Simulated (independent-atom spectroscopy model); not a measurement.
**Angle-resolved photoemission from 2.2 nm Be on GaN**

Calculated: angle-resolved photoelectron peak ratio of a uniform film on a substrate, with effective attenuation lengths from TPP-2M inelastic mean free paths (nominal band gaps) corrected for elastic scattering by the single-scattering albedo, Dirac-Hartree-Slater cross sections, magic-angle geometry in the dipole approximation. Angles are from the surface normal. Film Be (1.74 g/cm³) on GaN (6.15 g/cm³), photon energy 1253.6 eV, peaks Be 1s (film) and Ga 3p3/2 (substrate).

Attenuation lengths: 2.66 nm for the film peak in the film, 2.68 nm for the substrate peak in the film and 1.76 nm in the substrate.

The ratio is R = R∞·[1 − exp(−d/(L_f cos θ))]/exp(−d/(L_s cos θ)), with L_f and L_s the first two lengths and R∞ = 0.4108 the ratio of the bulk signals, which holds the third.

```csv
emission angle (°),film/substrate ratio
0,0.526
10,0.538
20,0.577
30,0.653
40,0.793
45,0.906
50,1.07
55,1.31
```
